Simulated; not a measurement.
**CmIr, relaxed from a CuAu-type start to space group Pm-3m (read at 0.02 Å)**

Computed with an electronic-structure code (plane waves, PAW, 500 eV cutoff): r²SCAN, scalar-relativistic, collinear spin, 10×10×10 k-mesh, Gaussian smearing of 0.05 eV. The datasets are the program's generated set soft_2.

```xyz
2
Lattice="3.4740 0.0000 0.0000 0.0000 3.4740 0.0000 0.0000 0.0000 3.4786" Properties=species:S:1:pos:R:3 pbc="T T T"
Cm    0.0000    0.0000    0.0000
Ir    1.7370    1.7370    1.7393
```

The structure was built from a prototype; whether the compound forms in it isn't claimed.

The geometry is fixed. Moments are started on Cm in several ways. q is the propagation vector of an order in a doubled cell, in units of this cell's reciprocal vectors; doubled cells take an equivalent mesh or are counted from a ferromagnetic run in the same cell, unless said otherwise. Energies count from the first row, the state in which the cell was relaxed.

The starts:
- ferromagnetic
- no spin polarisation
- antiparallel, q = (0, 0, 1/2)
- antiparallel, q = (0, 1/2, 0)
- antiparallel, q = (0, 1/2, 1/2)

Q: Which start ends lowest?

A: Lowest: ferromagnetic.

```json
{"start": "ferromagnetic", "largest typed moment (μB)": "7.52", "ΔE (meV/atom)": "0.0", "gap on the mesh (eV)": "metal", "P (GPa)": "-0.1", "final spin moments (μB)": "Cm 6.84; Ir -0.43"}
{"start": "no spin polarisation", "largest typed moment (μB)": "0.00", "ΔE (meV/atom)": "2733.8", "gap on the mesh (eV)": "metal", "P (GPa)": "-10.4", "final spin moments (μB)": "none"}
{"start": "antiparallel, q = (0, 0, 1/2)", "largest typed moment (μB)": "7.00", "ΔE (meV/atom)": "26.5", "gap on the mesh (eV)": "metal", "P (GPa)": "-0.2", "final spin moments (μB)": "Cm 6.71, -6.78; Ir 0.37"}
{"start": "antiparallel, q = (0, 1/2, 0)", "largest typed moment (μB)": "7.00", "ΔE (meV/atom)": "34.9", "gap on the mesh (eV)": "metal", "P (GPa)": "-0.6", "final spin moments (μB)": "Cm 6.75, -6.75"}
{"start": "antiparallel, q = (0, 1/2, 1/2)", "largest typed moment (μB)": "7.00", "ΔE (meV/atom)": "22.4", "gap on the mesh (eV)": "metal", "P (GPa)": "-0.8", "final spin moments (μB)": "Cm 6.76, -6.76"}
```

These starts ended with a net moment, so they aren't compensated antiferromagnets: antiparallel, q = (0, 0, 1/2).

The program noted a lower state or an instability beside: antiparallel, q = (0, 0, 1/2); antiparallel, q = (0, 1/2, 0). The lower rows of the table may be what it saw.

The moments on the other atoms differ between rows, so the energies hold more than the order of the magnetic atoms.

The row without spin polarisation prices the pairing of the open shell's electrons, not a magnetic ordering energy.

Only orders that fit these small cells were tried, so the real crystal's order may be another.

Without a U the 5f levels of Cm lie too near the Fermi level, so their share of the states there, and what hangs on it, is overstated. Scalar-relativistic only: spin–orbit splittings of the heavy atoms' levels are missing. Site moments are of spin, integrated over atomic spheres.

The state of the open shells isn't shown to be the lowest.

Run times: 7 of the runs behind this (inputs of 2 to 4 atoms) took 64 s to 6.8 min of wall time each (median 99 s), on 2 threads (processor not recorded). Among them: r2SCAN single point (5 runs, 2 to 4 atoms), 68 s to 6.8 min each; r2SCAN fixed-volume relaxation (2 atoms), 2.4 min. This isn't a like-for-like benchmark. The program was a development build.
